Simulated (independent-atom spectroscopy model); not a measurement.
k-ratios are calculated against notional pure-element standards by Monte Carlo with 8000 tracks; absorption is included, secondary fluorescence is not, and H to Be give no line.

Problem. At 20 keV and take-off angle 40° a compound of density 2.742 g/cm³ gives the k-ratios Mg Kα 0.0616, Sc Kα 0.235, V Kα 0.0846, S Kα 0.485. It holds only these elements. What is its simplest formula?

Solution. The composition follows by iterating the matrix correction: Mg₂Sc₃VS₈, with mass fractions Mg 9.9 %, Sc 27.5 %, V 10.4 %, S 52.3 %. The matrix corrections, mass fraction over k-ratio, are Mg 1.61, Sc 1.17, V 1.23, S 1.08; the escaping fractions of the generated X-rays are Mg 0.46, Sc 0.86, V 0.86, S 0.80.

Run: 0.97 s of CPU time on 1 thread of Intel(R) Xeon(R) Processor @ 2.60GHz (shared host), peak memory 0.87 GiB. The time includes the standards where they had not yet been cached.
